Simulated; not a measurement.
VO₂ (rutile, P4_2/mnm) under volume change, the unnamed program at the r²SCAN level (PAW), shape and atoms relaxed at each volume.

| V (Å³/atom) | E − E(relaxed) (meV/atom) | P (GPa) |
|---|---|---|
| 8.846 | ? | ? |
| 9.138 | 30.7 | 17.96 |
| 9.429 | 7.2 | 8.14 |
| 9.721 | 0.0 | 0.00 |
| 10.013 | 6.1 | -6.46 |
| 10.304 | ? | ? |
| 10.596 | 47.3 | -15.58 |

### Question
Fill in the missing entries.

### Answer

- 8.846, E − E(relaxed) (meV/atom): 73.7
- 8.846, P (GPa): 29.62
- 10.304, E − E(relaxed) (meV/atom): 22.6
- 10.304, P (GPa): -11.47

### Question
What does a third-order Birch–Murnaghan fit give for V₀, B₀ and B′?

### Answer
V₀ = 9.73 Å³/atom, B₀ = 236 GPa, B′ = 6.0.

This is a known high-temperature phase of the composition, computed here at zero pressure and temperature. Symmetry was held in the r²SCAN relaxation; whether a distortion lowers the energy is not shown. Magnetic state: ferromagnetic, chosen from 5 collinear starts compared on coarse meshes (ties went to the first, and starts can fall back to one state), not a proven ground state. Other orbital occupations within this spin state were not tried. No Hubbard U is applied.

Potentials: the later of the program's two PAW sets.
